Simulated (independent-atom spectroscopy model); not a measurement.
## Angle-resolved photoemission from 0.49 nm Be on InP

Calculated: angle-resolved photoelectron peak ratio of a uniform film on a substrate, with effective attenuation lengths from TPP-2M inelastic mean free paths (nominal band gaps) corrected for elastic scattering by the single-scattering albedo, Dirac-Hartree-Slater cross sections, magic-angle geometry in the dipole approximation. Angles are from the surface normal. Film Be (1.84 g/cm³) on InP (4.81 g/cm³), photon energy 1486.7 eV, peaks Be 1s (film) and In 3d5/2 (substrate).

Attenuation lengths: 3.06 nm for the film peak in the film, 2.44 nm for the substrate peak in the film and 1.98 nm in the substrate.

The ratio is R = R∞·[1 − exp(−d/(L_f cos θ))]/exp(−d/(L_s cos θ)), with L_f and L_s the first two lengths and R∞ = 0.1417 the ratio of the bulk signals, which holds the third.

| emission angle (°) | film/substrate ratio |
| --- | --- |
| 0 | 0.0256 |
| 10 | 0.0260 |
| 20 | 0.0275 |
| 30 | 0.0301 |
| 40 | 0.0347 |
| 45 | 0.0381 |
| 50 | 0.0427 |
| 55 | 0.0489 |
